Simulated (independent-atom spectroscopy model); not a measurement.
# Microprobe k-ratios of ThSeO

Material: ThSeO, density 9.473 g/cm³ (from a cell in the Crystallography Open Database). k-ratios are calculated against notional pure-element standards by Monte Carlo with 8000 tracks; absorption is included, secondary fluorescence is not, and H to Be give no line. Absorption of lines under 1 keV comes from tables that are poor there, so their k-ratios are uncertain by tens of per cent; lines near an edge of the matrix are ill-defined too.

Beam 15 keV at normal incidence, take-off angle 40°.

```
 line  mass share (%)  k-ratio  k / mass fraction  escaping fraction  mean depth (nm)
Th Mα            71.0    0.638               0.90               0.82              180
Se Lα            24.1    0.171               0.71               0.48              200
 O Kα             4.9   0.0182               0.37               0.17              220
```

Run: 0.73 s of CPU time on 1 thread of Intel(R) Xeon(R) Processor @ 2.60GHz (shared host), peak memory 0.87 GiB. The time includes the standards where they had not yet been cached.
